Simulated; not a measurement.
Input file for the program:

Input:
```yaml
crystal:
  lattice:
    - [0.0, 3.3891434544, 3.3891434544]
    - [3.3891434544, 0.0, 3.3891434544]
    - [3.3891434544, 3.3891434544, 0.0]
  atoms:
    - { symbol: Nb, position: [0.5, 0.5, 0.5], spin: 0.36 }
    - { symbol: Nb, position: [0.75, 0.75, 0.75], spin: 0.36 }
    - { symbol: Co, position: [0.125, 0.125, 0.125], spin: 1.57 }
    - { symbol: Co, position: [0.625, 0.125, 0.125], spin: 1.57 }
    - { symbol: Co, position: [0.125, 0.125, 0.625], spin: 1.57 }
    - { symbol: Co, position: [0.125, 0.625, 0.125], spin: 1.57 }
kpoints:
  mp_grid: { grid: [11, 11, 11] }
  band_path:
    path:
      - [[0.0, 0.0, 0.0], [0.5, 0.0, 0.5], [0.625, 0.25, 0.625]]  # Γ-X-U
      - [[0.375, 0.375, 0.75], [0.0, 0.0, 0.0], [0.5, 0.5, 0.5], [0.5, 0.25, 0.75], [0.5, 0.0, 0.5]]  # K-Γ-L-W-X
    npoints: 18
hamiltonian:
  xc: r2scan
  pseudopotentials: { kind: paw }
magnetization: { spin_polarized: true }
scf:
  n_extra_bands: 16
  convergence: { dr2_threshold: 0.0000000001 }
  occupations: { method: gaussian, width: 0.1 }
checkpoint: { write: metal.run }
output:
  forces: true
  stress: true
  eigenvalues: true
  cutoff_correction: 700 eV
  dos:
    e_range: [-15.0, 12.0]
    de: 0.05
    nscf_kmesh: { grid: [16, 16, 16] }
    projected: { site_lists: { cell: [Co, Nb] } }
```

Output (shortened):

```
Pseudopotential: Nb, paw, valence charge 13
Pseudopotential: Co, paw, valence charge 17
Functional definition: r2SCAN
Crystal: 6 atoms, lattice volume = 77.857 Å³
Basis set: ecut = 500 eV, 1989 PW (Γ), exchange–correlation on 144×144×144 points (64 copies of the dense FFT grid, shifted against one another)
Bands: 63, of which v1, the nominal top of the filled ones, is band 47 counted from 1 (46 counted from 0)
Symmetry: 48 space group operations
Space group: Fd-3m (ITA 227), of the structure as read, at distance tolerance 4.3e-5 Å
k-points: 56 of 1331
Starting moments: Σ|m| = 7 μB on 6 of 6 sites
SCF iter   1: F=—  HF=-29652.587486 eV  |F-HF|=—  |Δ(HF+E_count)|=         —  Δρ=6.33e-2 (↑4.25e-2 ↓6.33e-2)  dr2=9.14e0  dr2_τ=7.42e-2  dr2_m=3.02e-1  M=6.055 μB ∫|m|=6.296 μB  β_m=1.00  ethr=3.10e-3  ⟨swp⟩=5.6  Hψ=21941  notcnv=0  defer=111
Mixer restart at iter 1: flushing history
preconditioner: auto → Kerker (q_TF=auto, 2.815 Å⁻¹)
spin=Collinear: Kerker preconditioning applied to the charge; magnetization (m = ρ↑ − ρ↓) channel mixes plain (no charge-response kernel on spin).
SCF iter   2: F=—  HF=-29651.596254 eV  |F-HF|=—  |Δ(HF+E_count)|=   9.91e-1  Δρ=3.29e-2 (↑3.29e-2 ↓3.22e-2)  dr2=7.30e0  dr2_τ=2.53e-2  dr2_m=1.93e-2  M=5.758 μB ∫|m|=6.434 μB  β_m=1.00  ethr=3.10e-3  ⟨swp⟩=2.0  Hψ=10426  notcnv=0  defer=746  κ⁻¹=1.0e0(r=1)
SCF iter   3: F=—  HF=-29652.731446 eV  |F-HF|=—  |Δ(HF+E_count)|=    1.14e0  Δρ=2.87e-2 (↑2.82e-2 ↓2.87e-2)  dr2=6.03e0  dr2_τ=7.49e-3  dr2_m=2.11e-3  M=5.628 μB ∫|m|=6.462 μB  β_m=1.00  ethr=3.10e-3  ⟨swp⟩=2.0  Hψ=8028  notcnv=0  defer=746  κ⁻¹=3.6e-2(r=2)
SCF iter   4: F=—  HF=-29653.015373 eV  |F-HF|=—  |Δ(HF+E_count)|=   2.84e-1  Δρ=1.17e-2 (↑1.17e-2 ↓1.12e-2)  dr2=6.03e-1  dr2_τ=1.36e-2  dr2_m=3.42e-3  M=5.407 μB ∫|m|=6.525 μB  β_m=1.00  ethr=3.10e-3  ⟨swp⟩=3.0  Hψ=13625  notcnv=0  defer=680  κ⁻¹=6.5e-3(r=3)…
SCF iter   5: F=—  HF=-29652.967191 eV  |F-HF|=—  |Δ(HF+E_count)|=   4.82e-2  Δρ=1.27e-2 (↑9.73e-3 ↓1.27e-2)  dr2=1.66e-1  dr2_τ=7.75e-3  dr2_m=1.26e-2  M=5.715 μB ∫|m|=6.688 μB  β_m=1.00  ethr=6.42e-4  ⟨swp⟩=2.0  Hψ=9042  notcnv=0  defer=690  κ⁻¹=5.4e-3(r=4)
SCF iter   6: F=—  HF=-29653.846683 eV  |F-HF|=—  |Δ(HF+E_count)|=         —  Δρ=1.29e-2 (↑6.54e-3 ↓1.29e-2)  dr2=6.50e-2  dr2_τ=1.46e-3  dr2_m=5.17e-2  M=6.547 μB ∫|m|=7.421 μB  β_m=1.00  ethr=1.77e-4  ⟨swp⟩=2.6  Hψ=13718  notcnv=0  defer=690
Mixer restart at iter 6: flushing history
SCF iter   7: F=—  HF=-29653.874676 eV  |F-HF|=—  |Δ(HF+E_count)|=   2.80e-2  Δρ=7.54e-3 (↑4.34e-3 ↓7.54e-3)  dr2=6.84e-2  dr2_τ=7.78e-4  dr2_m=7.45e-3  M=6.692 μB ∫|m|=7.619 μB  β_m=1.00  ethr=6.92e-5  ⟨swp⟩=1.2  Hψ=8262  notcnv=0  defer=679  κ⁻¹=1.0e0(r=1)
SCF iter   8: F=—  HF=-29653.896210 eV  |F-HF|=—  |Δ(HF+E_count)|=   2.15e-2  Δρ=4.58e-3 (↑3.30e-3 ↓4.58e-3)  dr2=4.64e-2  dr2_τ=3.03e-4  dr2_m=1.07e-3  M=6.775 μB ∫|m|=7.762 μB  β_m=1.00  ethr=6.92e-5  ⟨swp⟩=2.0  Hψ=8553  notcnv=0  defer=682  κ⁻¹=1.2e-1(r=2)
SCF iter  25: F=-29653.912160 eV  HF=-29653.912160 eV  |F-HF|=9.46e-11  |Δ(HF+E_count)|=  3.86e-10  Δρ=1.84e-7 (↑1.84e-7 ↓1.81e-7)  dr2=1.54e-11  dr2_τ=2.42e-12  dr2_m=1.62e-11  M=6.674 μB ∫|m|=7.742 μB  ethr=1.00e-12  ⟨swp⟩=9.6  Hψ=30994  notcnv=0
SCF 1 converged in 25 iterations: F = -29653.912160 eV  dr2 = 1.54e-11
Stability not checked (another_mixer)
NSCF: frozen V_eff on 110 k-points
NSCF: frozen V_eff on 145 k-points
SCF converged after 25 iterations
Magnetization: 6.6741 μB (50.3371 up, 43.6629 down)
Absolute magnetization: 7.7530 μB (∫|ρ↑−ρ↓|, with the PAW one-centre terms)
Spin contamination: 0.4055 ħ² per cell (⟨S²⟩ above its minimum at these occupations)
Per-site moments (μB) at R_I (Å): [(0.28604919859781414, 1.1591783361400456), (0.2860491985978155, 1.1591783361400452), (1.6033125156695776, 0.9885506065958493), (1.6033125156695789, 0.9885506065958493), (1.6033125156695769, 0.9885506065958493), …
Free energy (F): -29653.912160 eV
Harris-Foulkes:  -29653.912160 eV  (|F-HF|=9.46e-11)
Internal energy: -29653.890988 eV  (E = F + TS)
E sigma→0 (E₀):  -29653.901574 eV
Entropy (-TS):   -0.021172 eV (-3.529 meV/atom)
Estimated correction to a cutoff of 700 eV: -0.012382 eV
Fermi energy:    18.864277 eV
--- Per-component energies (eV) ---
  E_band       = -1209.951582
  E_kinetic    = 2608.491872
  E_local      = -14132.920669  (includes V_loc(G=0)·N_el)
  E_nonlocal   = 2052.894225
  E_hartree    = 5904.133988
  E_xc         = -973.019582
  E_vxc        = -1397.678553  (∫ρ·V_xc dr)
  E_paw        = -12270.464401  (= ΣΔE_a)
  E_vpaw       = -2237.915688  (= ΣTr[D̂ρ^β])
  E_aug_tail   = 0.000142  (compensation charges beyond the density's cutoff)
  E_vtau       = 88.908909  (kinetic-family band-sum trace: ∫τ·v_τ [+ j·A + Jᵃ·Aᵃ] dr)
  E_ewald      = -12841.440877
  E_core_change = -1.565686  (= ΣΔE_core)
  E_smearing   = -0.021172  (= −TS)
  E_closure    =  0.000000  (closes the sum)
  Σ components = -29653.912160   (vs F -29653.912160, Δ=0.00e0)
  [band-id]    e_kinetic+e_local+e_nonlocal+2·e_hartree+e_vxc+e_vpaw+e_augmentation_tail+e_vtau = -1209.951786   (vs E_band -1209.951582, Δ=-2.04e-4)
--- Forces (eV/Å), atoms counted from 1 ---
  atom   1  Nb     0.00000000     0.00000000     0.00000000
  atom   2  Nb     0.00000000     0.00000000     0.00000000
  atom   3  Co     0.00000000     0.00000000     0.00000000
  atom   4  Co     0.00000000     0.00000000     0.00000000
  atom   5  Co     0.00000000     0.00000000     0.00000000
  atom   6  Co     0.00000000     0.00000000     0.00000000
  max |Σ_I F_I| component: 1.73e-17 eV/Å
--- Stress (GPa, compression-positive) ---
        0.001584       0.000000       0.000000
        0.000000       0.001584       0.000000
        0.000000       0.000000       0.001584
  P = ⅓ Tr σ = 0.0016 GPa (0.016 kbar)
--- Band table (eV; the first three rows and the last of 112) ---
  k-point 0 ↑: bands = ["-81.2778", "-81.2226", "-81.2226", "-81.2226", "-43.2486", "-43.1451", "-43.1451", "-43.1451", "-43.1118", "-43.1118", "-42.9784", "-42.9784", "-42.9784", "-42.8609", "-42.8609", "-42.8609", "-37.8161", "-37.6354", "-13.3370", …
  k-point 1 ↑: bands = ["-81.2770", "-81.2234", "-81.2226", "-81.2226", "-43.2435", "-43.1436", "-43.1429", "-43.1429", "-43.1106", "-43.1106", "-42.9808", "-42.9808", "-42.9783", "-42.8677", "-42.8618", "-42.8618", "-37.8132", "-37.6381", "-13.3406", …
  k-point 2 ↑: bands = ["-81.2746", "-81.2258", "-81.2226", "-81.2226", "-43.2299", "-43.1383", "-43.1376", "-43.1376", "-43.1063", "-43.1063", "-42.9881", "-42.9881", "-42.9783", "-42.8873", "-42.8642", "-42.8642", "-37.8051", "-37.6460", "-13.3498", …
  k-point 55 ↓: bands = ["-78.6755", "-78.6698", "-78.6418", "-78.6418", "-40.6744", "-40.6416", "-40.5456", "-40.5406", "-40.5039", "-40.4934", "-40.4716", "-40.4684", "-40.4202", "-40.4141", "-40.4006", "-40.3858", "-37.4876", "-37.4730", "-13.1165", …
```

Cost: very roughly 9 core-minutes on shared cores.

The workflow started from an entry of the Crystallography Open Database (COD). Its standing as an ambient phase is unchecked. The cell was relaxed with r²SCAN under the symmetry of its start; whether a distortion lowers the energy is not shown. Magnetic state: ferromagnetic, the only order run, not a proven ground state. Other orbital occupations within this spin state were not tried. For itinerant 3d metals, meta-GGAs of the SCAN family and hybrids are commonly reported to give too large moments. Scalar-relativistic: spin–orbit coupling is off unless named, which matters more the heavier the elements.

Potentials: the later of the program's two PAW sets.

The program is a plane-wave DFT code.
